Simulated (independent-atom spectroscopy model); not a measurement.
**X-ray reflectivity of CuO / La / Si / SiO₂**

Calculated: specular X-ray reflectivity by Parratt recursion with Névot-Croce roughness and Henke factors; no beam divergence or background; θ is the grazing angle of incidence, not 2θ. Photon energy 8047.8 eV; layers from the top.

```
layer  density (g/cm³)  thickness (nm)  roughness of its top (nm)
  CuO             5.67            7.59                       0.37
   La             5.29            20.2                        0.2
   Si             2.02            55.5                       0.31
 SiO₂              2.2       substrate                       0.38
```

(θ (°), log₁₀ R): (0.060, 0.00), (0.070, 0.00), (0.080, -0.01), (0.090, -0.01), (0.100, -0.01), (0.110, -0.01), (0.120, -0.01), (0.130, -0.01), (0.140, -0.01), (0.150, -0.01), (0.160, -0.01), (0.170, -0.01), (0.180, -0.02), (0.190, -0.02), (0.200, -0.02), (0.210, -0.02), (0.220, -0.03), (0.230, -0.03), (0.240, -0.04), (0.250, -0.04), (0.260, -0.05), (0.270, -0.06), (0.280, -0.08), (0.290, -0.11), (0.300, -0.15), (0.310, -0.22), (0.320, -0.30), (0.330, -0.42), (0.340, -0.54), (0.350, -0.63), (0.360, -0.67), (0.370, -0.69), (0.380, -0.73), (0.390, -0.78), (0.400, -0.85), (0.410, -0.96), (0.420, -1.10), (0.430, -1.27), (0.440, -1.41), (0.450, -1.54), (0.460, -1.61), (0.470, -1.61), (0.480, -1.58), (0.490, -1.55), (0.500, -1.57), (0.510, -1.62), (0.520, -1.70), (0.530, -1.79), (0.540, -1.93), (0.550, -2.14)

The reflectivity stays below one half from 0.32° on. Away from its ends the grid shows 1 minimum deeper than 0.02 in log₁₀ R, and log₁₀ R is -2.1 at 0.55°.
